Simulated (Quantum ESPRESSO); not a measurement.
pw.x input (Quantum ESPRESSO 7.5; PBE, PseudoDojo stringent norm-conserving files, scalar-relativistic):

```
&CONTROL
  calculation = 'scf'
  pseudo_dir = './pseudo'
  outdir = './out'
  tprnfor = .true.
  tstress = .true.
/
&SYSTEM
  ibrav = 0
  nat = 4
  ntyp = 3
  ecutwfc = 114.0
  ecutrho = 456.0
  occupations = 'smearing'
  smearing = 'fd'
  degauss = 0.002
  nbnd = 21
/
&ELECTRONS
  conv_thr = 4e-10
/
ATOMIC_SPECIES
N 14.0070 N.upf
Al 26.9815 Al.upf
Ga 69.7230 Ga.upf
CELL_PARAMETERS angstrom
  3.142973914000   0.000000000000   0.000000000000
  0.000000000000   3.142973914000   0.000000000000
  0.000000000000   0.000000000000   4.423892966000
ATOMIC_POSITIONS crystal
N   0.500000000000   0.000000000000   0.739552870700
N   0.000000000000   0.500000000000   0.260447129300
Al   0.500000000000   0.500000000000   0.500000000000
Ga   0.000000000000   0.000000000000   0.000000000000
K_POINTS automatic
8 8 6 0 0 0
```

End of the output:

```

[...]
     the Fermi energy is    11.4240 ev
!    total energy              =    -543.05804799 Ry
     estimated scf accuracy    <          2.0E-10 Ry
     smearing contrib. (-TS)   =      -0.00000000 Ry
     internal energy E=F+TS    =    -543.05804799 Ry
     The total energy is F=E-TS. E is the sum of the following terms:
     one-electron contribution =    -466.19714362 Ry
     hartree contribution      =     243.09663401 Ry
     xc contribution           =     -66.44901608 Ry
     ewald contribution        =    -253.50852230 Ry
     convergence has been achieved in  10 iterations
     Forces acting on atoms (cartesian axes, Ry/au):
     atom    1 type  1   force =     0.00000000    0.00000000   -0.00490591
     atom    2 type  1   force =     0.00000000    0.00000000    0.00490591
     atom    3 type  2   force =     0.00000000    0.00000000    0.00000000
     atom    4 type  3   force =     0.00000000    0.00000000    0.00000000
     Total force =     0.006938     Total SCF correction =     0.000026
     Computing stress (Cartesian axis) and pressure
          total   stress  (Ry/bohr**3)                   (kbar)     P=       44.26
   0.00029754  -0.00000000   0.00000000           43.77       -0.00        0.00
  -0.00000000   0.00029754   0.00000000           -0.00       43.77        0.00
   0.00000000   0.00000000   0.00030746            0.00        0.00       45.23
```
In a gapped system the printed Fermi energy is only some level inside the gap.

Spin-orbit coupling is not included.

Geometry relaxed with PBEsol.
